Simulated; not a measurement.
A starting guess for BP:

```
CELL_PARAMETERS angstrom
      3.21000     0.00000     0.00000
     -1.60500     2.77994     0.00000
      0.00000     0.00000     7.00000
ATOMIC_POSITIONS crystal
  B  0.33333 0.66667 0.25000
  P  0.66667 0.33333 0.25000
  P  0.33333 0.66667 0.75000
  B  0.66667 0.33333 0.75000
```

Question: Cell and atoms are relaxed under the start's symmetry with DFT-r²SCAN+D4 with PAW potentials. What changes?

Answer: The volume grows by 13.1 % and the energy changes by -24 meV/atom; space group P6_3/mmc. Structure at the end of this first relaxation, on a coarse k-mesh:
```
CELL_PARAMETERS angstrom
      3.19796     0.00000     0.00000
     -1.59898     2.76951     0.00000
      0.00000     0.00000     7.97438
ATOMIC_POSITIONS crystal
  B  0.33333 0.66667 0.25000
  P  0.66667 0.33333 0.25000
  P  0.33333 0.66667 0.75000
  B  0.66667 0.33333 0.75000
```

The start of the workflow was typed in or built on a structure type; neither database checked (COD, Materials Project) lists it. It is not the phase usual at ambient conditions (space group No. 216). The r²SCAN+D4 relaxation kept the symmetry of its start; whether a distortion lowers the energy is not shown.

Potentials: the earlier of the program's two PAW sets. The files were generated under PBE; for other functionals the program regenerates the frozen cores, and for LDA and PBEsol the local potential too.
